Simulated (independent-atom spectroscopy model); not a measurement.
## Electron backscattering and penetration of Ba₂CaTeO₆

Material: Ba₂CaTeO₆, density 6.135 g/cm³ (from a cell in the Crystallography Open Database). Simulated by single-scattering Monte Carlo in a thick homogeneous target (6000 tracks per energy, so values carry statistical noise): Dirac partial-wave elastic cross sections of free atoms and continuous slowing down by the Joy-Luo formula, without straggling or secondary electrons. Tracks are followed down to 3 % of the beam energy or 100 eV, whichever is larger.

Input settings:

```yaml
task: "sem"
elements: ["Ba", "Ca", "Te", "O"]
counts: [2, 1, 1, 6]
density: 6.135   # g/cm^3
beam_energy: [3, 25, 30]   # keV
tilt: 45   # deg
```

Beam tilt 45° from the normal.

```
beam (keV)  backscatter coefficient  mean exit energy / beam energy  depth holding 99 % of tracks (nm)  median deposition depth (nm)  radius holding 90 % of exits (nm)
         3                     0.41                            0.72                                 76                            20                                 42
        25                     0.47                            0.76                               2100                           580                               1200
        30                     0.46                            0.76                               2800                           800                               1700
```

Run: 1.4 s of CPU time on 1 thread of Intel(R) Xeon(R) Processor @ 2.60GHz (shared host), peak memory 0.87 GiB.
